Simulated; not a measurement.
## How fast do states decay in the gap?

Screening note. For a tunnel junction or a leaky gate film, the slowest evanescent state at the electrodes' Fermi level sets the resistance.

The reference row is MgO. The Fermi level is put at mid-gap. Of the planes computed for each crystal, the one with the slowest decay is listed. Wanted: the thickness for 6 decades of attenuation, and how many decades a 1.0 nm film gains over the reference.

Levels of theory: plane, in the cell as filed, gap, decay constant k, slowest state: r²SCAN, complex band structure, on cells taken as filed or relaxed beforehand.

The figures follow from the printed values by these rules: decades per nm = 2k × 10 Å/ln 10 = 8.686 k; thickness = 6/(decades per nm); extra decades of a 1.0 nm film = 1.0 × (row − reference).

```
crystal                     plane, in the cell as filed  gap on the mesh (eV)  k at mid-gap (1/Å)  planes computed  slowest state  decades per nm  thickness (nm)  decades beyond the reference
--------------------------  ---------------------------  --------------------  ------------------  ---------------  -------------  --------------  --------------  ----------------------------
BaHCl (P4/nmm, tP6)                               (111)                  3.82               0.403                1          off Γ           3.500            1.71                           0.4
LaSF (P4/nmm, tP6)                                (100)                  1.86               0.260                1           at Γ           2.258            2.66                          −0.9
BaHI (P4/nmm, tP6)                                (001)                  3.22               0.320                3          off Γ           2.780            2.16                          −0.4
MgO (rock salt), reference                        (111)                  5.76               0.362                3           at Γ           3.144            1.91                           0.0
```

Not checked to be the ambient phase: BaHCl (P4/nmm, tP6); LaSF (P4/nmm, tP6); BaHI (P4/nmm, tP6). Spin–orbit coupling is left out unless named; in separate runs it moves the gap by BaHI (P4/nmm, tP6) −0.10 eV (r²SCAN); it moves the gap of BaHCl (P4/nmm, tP6), LaSF (P4/nmm, tP6) by under 0.05 eV.

For BaHCl (P4/nmm, tP6), step by step:

decades per nm: 8.686 × 0.403 = 3.500; thickness: 6/3.500 = 1.71 nm; decades beyond the reference: 1.0 × (3.500 − 3.144) = 0.4.

Ranking by decades per nm, highest first: BaHCl (P4/nmm, tP6) (3.500 ± 0.21), MgO (3.144 ± 0.19), BaHI (P4/nmm, tP6) (2.780 ± 0.17), LaSF (P4/nmm, tP6) (2.258 ± 0.14). The ± follows from allowances picked for this note (decay constant k 6 %), carried to first order and added in quadrature; ≈ joins neighbours closer than their two ± added in quadrature. On the planes computed, 1 of the 3 others, BaHCl, lies above the reference by more than this allowance. Its figure rests on the (111) plane alone, against three planes for MgO, so whether it beats MgO at its leakiest plane is open.

The gaps are the functional's own, as a rule smaller than measured ones, and k shrinks with them; planes not computed could decay more slowly; interface matching and symmetry filtering by the electrodes are not included. Where several phases of a formula are at hand, those over 0.1 eV/atom above the lowest were not drawn (by r²SCAN where it compared them, else by the largest value; a layered or molecular lowest phase counts only with a dispersion term); other phases could lie lower still. Crystals of Pb, Bi, Tl or Hg, those whose gap spin–orbit coupling moves by over 0.3 eV, and those of Te, I or Sb with no such test at hand were not drawn. Rows are perfect crystals in the structures named, stable or not; films, defects and interfaces will differ. The rows are a sample and no shortlist: familiar crystals first, some related and some not, whatever their agreement with measurement; tables with many equal figures were not kept. Limits of the draw: gap over 1 eV, no layered crystals, primitive or conventional cells alone; no unfamiliar magnets, and cubic perovskites only if shown or known to be stable. As a rule kept out of such tables: 4f compounds, open-shell compounds run without a Hubbard term, cells found unstable in the tests at hand, cells close to a higher symmetry, and runs set to a pressure or over 12 % in volume from the crystal's fullest run.
